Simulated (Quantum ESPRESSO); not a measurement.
# Band energies of SiO2

```xyz
12
Lattice="4.4549 -2.4379 0.0000 4.4549 2.4379 0.0000 -3.3590 0.0000 8.0476" Properties=species:S:1:pos:R:3 pbc="T T T"
O      1.5984    -0.6090     2.4848
O      3.9525     0.6090     5.5627
O      5.6320    -0.6090     1.5389
O     -0.0811     0.6090     6.5086
O      1.9357     2.2183     6.0357
O      3.6152    -2.2183     2.0119
O      0.5480     1.2190     4.0238
O      2.2275    -1.2190     0.0000
Si     0.6204     0.6730     2.5203
Si     4.9305    -0.6730     5.5273
Si     6.6100     0.6730     1.5035
Si    -1.0591    -0.6730     6.5440
```

LDA (Quantum ESPRESSO, PseudoDojo norm-conserving, 84 Ry, scalar-relativistic); path ΓYFLI,I1ZF1,YX1,XΓN,MΓ; energies in eV from the valence-band maximum.

| k (1/Å) | point | band 28 | band 29 | band 30 | band 31 | band 32 | band 33 | band 34 | band 35 |
|---|---|---|---|---|---|---|---|---|---|
| 0.00 | Γ | -0.83 | -0.39 | -0.21 | -0.03 | 0.00 | 5.62 | 8.02 | 8.53 |
| 0.21 |  | -0.90 | -0.47 | -0.24 | -0.10 | -0.09 | 5.92 | 7.80 | 8.61 |
| 0.64 |  | -0.91 | -0.79 | -0.48 | -0.46 | -0.14 | 7.72 | 7.79 | 8.86 |
| 0.86 | Y | -0.89 | -0.65 | -0.60 | -0.51 | -0.09 | 7.97 | 8.55 | 8.56 |
| 0.86 | F | -0.87 | -0.64 | -0.56 | -0.56 | -0.11 | 7.74 | 8.58 | 8.63 |
| 1.35 | L | -1.00 | -0.66 | -0.66 | -0.41 | -0.41 | 8.05 | 8.05 | 9.09 |
| 1.85 | I | -1.01 | -0.78 | -0.78 | -0.32 | -0.32 | 8.68 | 8.68 | 8.94 |
| 1.85 | I1 | -1.01 | -0.78 | -0.78 | -0.32 | -0.32 | 8.68 | 8.68 | 8.94 |
| 2.05 |  | -0.98 | -0.56 | -0.56 | -0.30 | -0.30 | 7.99 | 7.99 | 9.14 |
| 2.44 |  | -0.85 | -0.44 | -0.44 | -0.10 | -0.10 | 6.73 | 6.73 | 9.02 |
| 2.64 | Z | -0.83 | -0.47 | -0.47 | -0.04 | -0.04 | 6.52 | 6.52 | 8.91 |
| 2.83 |  | -0.80 | -0.58 | -0.47 | -0.14 | -0.06 | 6.72 | 6.73 | 8.85 |
| 3.21 |  | -0.90 | -0.75 | -0.52 | -0.48 | -0.12 | 7.88 | 7.97 | 8.83 |
| 3.41 | F1 | -0.87 | -0.64 | -0.56 | -0.56 | -0.11 | 7.74 | 8.58 | 8.63 |
| 3.41 | Y | -0.89 | -0.65 | -0.60 | -0.51 | -0.09 | 7.97 | 8.55 | 8.56 |
| 3.77 | X1 | -0.98 | -0.79 | -0.69 | -0.41 | -0.19 | 8.61 | 8.77 | 8.83 |
| 3.77 | X | -0.98 | -0.79 | -0.69 | -0.41 | -0.19 | 8.61 | 8.77 | 8.83 |
| 4.14 |  | -0.74 | -0.60 | -0.57 | -0.35 | -0.20 | 7.27 | 8.74 | 9.10 |
| 4.51 |  | -0.84 | -0.45 | -0.19 | -0.06 | -0.06 | 5.85 | 8.12 | 8.67 |
| 4.70 | Γ | -0.83 | -0.39 | -0.21 | -0.03 | 0.00 | 5.62 | 8.02 | 8.53 |
| 4.85 |  | -0.85 | -0.43 | -0.20 | -0.06 | -0.04 | 5.78 | 8.01 | 8.61 |
| 5.16 |  | -0.77 | -0.67 | -0.35 | -0.32 | -0.09 | 6.83 | 8.28 | 8.91 |
| 5.47 | N | -0.76 | -0.68 | -0.61 | -0.45 | -0.08 | 8.00 | 8.56 | 8.77 |
| 5.47 | M | -0.78 | -0.67 | -0.57 | -0.45 | -0.27 | 7.99 | 8.39 | 9.12 |
| 5.62 |  | -0.80 | -0.59 | -0.50 | -0.42 | -0.22 | 7.47 | 8.76 | 8.92 |
| 5.92 |  | -0.86 | -0.50 | -0.26 | -0.12 | -0.09 | 6.19 | 8.24 | 8.80 |
| 6.22 | Γ | -0.83 | -0.39 | -0.21 | -0.03 | 0.00 | 5.62 | 8.02 | 8.53 |

The LDA gap is direct, 5.62 eV at Γ.

Geometry of the Materials Project entry, not relaxed at this level.

This is not the ordinary phase of the substance.
